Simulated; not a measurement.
Task: Write an input for a single-point calculation of Th3Mn with PBEsol (scalar-relativistic), a cutoff of 420 eV (density cutoff 4 times that), a Γ-centred 8×8×8 mesh and Gaussian smearing of 0.05 eV, with collinear spin, starting moments 0.00, 0.00, 0.00, 3.50 μB on the atoms in order. Forces, stress and eigenvalues are wanted, and also Löwdin populations. The structure:
```
CELL_PARAMETERS angstrom
4.9095053584 0.0000000000 0.0000000000
0.0000000000 4.9095053584 0.0000000000
0.0000000000 0.0000000000 4.9095053584
ATOMIC_POSITIONS crystal
Th 0.0000000000 0.5000000000 0.5000000000
Th 0.5000000000 0.5000000000 0.0000000000
Th 0.5000000000 0.0000000000 0.5000000000
Mn 0.0000000000 0.0000000000 0.0000000000
```

Result: 
```yaml
crystal:
  lattice:
    - [4.9095053584, 0.0, 0.0]
    - [0.0, 4.9095053584, 0.0]
    - [0.0, 0.0, 4.9095053584]
  atoms:
    - { symbol: Th, position: [0.0, 0.5, 0.5] }
    - { symbol: Th, position: [0.5, 0.5, 0.0] }
    - { symbol: Th, position: [0.5, 0.0, 0.5] }
    - { symbol: Mn, position: [0.0, 0.0, 0.0], spin: 3.5 }
basis:
  ecutwfc: 420
  ecutrho_ratio: 4
kpoints:
  mp_grid: { grid: [8, 8, 8] }
hamiltonian:
  xc: pbesol
scf:
  occupations: { method: gaussian, width: 0.05 }
output:
  forces: true
  stress: true
  eigenvalues: true
  populations: true
magnetization:
  spin_polarized: true
```

Run as written, it has 51 valence electrons, 2325 plane waves at Γ, 48 symmetry operations and 35 irreducible k-points; it took 11 SCF iterations in all. 

The structure was built from a prototype; whether the compound forms in it isn't claimed.

The PBEsol single point behind this (4 atoms in its input) took 12 s of wall time on 4 threads (processor not recorded). The program was a development build.
